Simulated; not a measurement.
Relaxed Mg$_{3}$Sb$_{2}$ (A-La2O3 type, space group P-3m1):

```
Mg3Sb2
1.0
    4.59592     0.00000     0.00000
   -2.29796     3.98018     0.00000
    0.00000     0.00000     7.27158
Sb Mg
2 3
Direct
  0.33333   0.66667   0.22580
  0.66667   0.33333   0.77420
  0.00000   0.00000   0.00000
  0.33333   0.66667   0.63237
  0.66667   0.33333   0.36763
```

The numbers are results of PBE (plane waves to 420 eV, PAW, scalar-relativistic), not measurements. k mesh 10×10×5 (Γ-centred), Fermi-Dirac smearing 0.05 eV. Mg3Sb2 was relaxed with its symmetry unable to fall. Spin-orbit coupling is left out, though Sb is heavy.

One atom of the cell was then moved (with its periodic images), all else fixed, and the forces (eV/Å) came out as:

```csv
atom,Fx,Fy,Fz
Sb1,5.409,2.728,-1.496
Sb2,-0.218,-0.073,-0.048
Mg3,-0.835,0.958,-0.963
Mg4,-0.237,0.055,-0.052
Mg5,-4.119,-3.668,2.559
```

**Question.** Which atom was moved, and by which vector (Å)?

**Answer.** Sb1, by (-0.85, 0.00, 0.00), 0.85 Å in all.

(For displaced atoms, the force is minus the slope of the energy, and its curvature is a force constant, which sets phonon frequencies.)
